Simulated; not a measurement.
With LDA in a plane-wave PAW code, BaTiO₃ in the trigonal phase (R3m; Ba on 3a, Ti on 3a, O on 9b) relaxes to a = 5.576 Å, c = 6.842 Å. Ba has 12 nearest neighbours from 2.74 Å (cuboctahedral); Ti has 6 nearest neighbours from 1.89 Å (octahedral). Its formation energy from the elements is -3.33 eV/atom, with no fitted shifts.

The Kohn–Sham gap is 2.15 eV (indirect). The valence maximum lies at T and the conduction minimum at Γ. The hole mass is 1.2, 1.2, 2.2 mₑ (principal values).

An equation-of-state fit gives a bulk modulus of 1500 kbar. The relaxed-ion elastic constants in GPa are C11 = 299, C12 = 95.2, C13 = 59.2, C14 = -43.0, C33 = 292, C44 = 53.5. The elastic constants imply a Debye temperature near 480 K. Perturbation theory gives ε∞ = 6.36 (xx = yy), 6.05 (zz). Letting the ions move raises it to ε0 = 108 (xx = yy), 54.1 (zz). Born charges are Ba +2.80, Ti +6.66, O -3.15 e. Without the LO–TO term the highest mode at Γ lies at 511 cm^-1.

This is a known low-temperature phase of the composition, computed here at zero pressure and temperature. Symmetry was held in the LDA relaxation; of distortions, only those at the zone centre were tested. No spin polarisation was allowed. The references are the lowest solids computed at this level, not always the standard phases (solids in place of the gases). Spin–orbit coupling is left out wherever it is not named.

Potentials: the earlier of the program's two PAW sets. The files were generated under PBE; for other functionals the program regenerates the frozen cores, and for LDA and PBEsol the local potential too.
